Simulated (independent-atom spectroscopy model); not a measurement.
## Photoelectron survey of SrHI

Material: SrHI, density 4.434 g/cm³ (from a cell in the Crystallography Open Database). Peak areas are calculated for a homogeneous solid (computed cross sections, dipole angular factors, TPP-2M paths, tabulated binding energies of the elements, no chemical shifts). The TPP-2M gap parameter is set to 0, which shortens the paths if the solid is an insulator. At this photon energy non-dipole terms are ignored and TPP-2M is extrapolated. Listed are full shells bound by more than 14 eV, with kinetic energy above 150 eV and area above 1 % of the strongest (a doublet is listed only if both partners pass the cuts on binding and kinetic energy, and then whole if its stronger partner passes 1 %); Auger lines and the 2s levels of N, O and F are left out, and shallow levels are bands in real solids.

Input settings:

```yaml
task: "xps"
elements: ["Sr", "H", "I"]
counts: [1, 1, 1]
density: 4.434   # g/cm^3
photon_energy: 9251.7   # eV
source_analyser_angle: 54.7   # deg
valence_electrons: 10
tpp_gap_parameter: 0.0   # eV
```

Conditions: photon energy 9251.7 eV, 54.7° between source and analyser.

Peaks as binding energy (eV) (assignment, relative intensity): 38.9 (Sr 4s, 1.1), 48.9 (I 4d5/2, 1.2), 50.6 (I 4d3/2, 0.88), 123.0 (I 4p, 8.5), 186.0 (I 4s, 4.6), 270.0 (Sr 3p3/2, 5.6), 280.3 (Sr 3p1/2, 3.2), 358.7 (Sr 3s, 7.4), 619.3 (I 3d5/2, 7.0), 630.8 (I 3d3/2, 5.1), 875.0 (I 3p3/2, 25.8), 931.0 (I 3p1/2, 15.0), 1072.0 (I 3s, 19.1), 1940.0 (Sr 2p3/2, 32.1), 2007.0 (Sr 2p1/2, 18.0), 2216.0 (Sr 2s, 35.9), 4557.0 (I 2p3/2, 100.0), 4852.0 (I 2p1/2, 55.9), 5188.0 (I 2s, 50.8).

No peak is listed for H: its lines are not excited, lie outside the range or fall under the cut.
